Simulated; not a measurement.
NiSb₂:
```
CELL_PARAMETERS angstrom
      6.40112     0.00000     0.00000
      0.00000     6.40112     0.00000
      0.00000     0.00000    26.00000
ATOMIC_POSITIONS crystal
  Ni 0.00000 0.00000 0.50000
  Ni 0.50000 0.50000 0.50000
  Sb 0.15094 0.65094 0.50000
  Sb 0.84906 0.34906 0.50000
  Sb 0.65094 0.84906 0.50000
  Sb 0.34906 0.15094 0.50000
```
The layer is periodic in x and y and isolated along z.

Relaxed with r²SCAN+D4.

Question: All from r²SCAN+D4 in a plane-wave PAW code, unless another level is named. Give the electronic character.

Answer: metallic.

Question: Next, the gap with spin–orbit coupling?

Answer: none.

Question: What about the work function?

Answer: 5.05 eV.

Space group P4/mbm (planar pentagonal (Cairo)-type). The layer was typed in or built on a layer type; whether it exists free-standing was not checked. It is flat by the symmetry kept. The r²SCAN+D4 relaxation kept the symmetry of its start; its stability against distortions is not shown here. No spin polarisation was allowed. Scalar-relativistic: spin–orbit coupling is off unless named, which matters more the heavier the elements.

Potentials: the later of the program's two PAW sets.
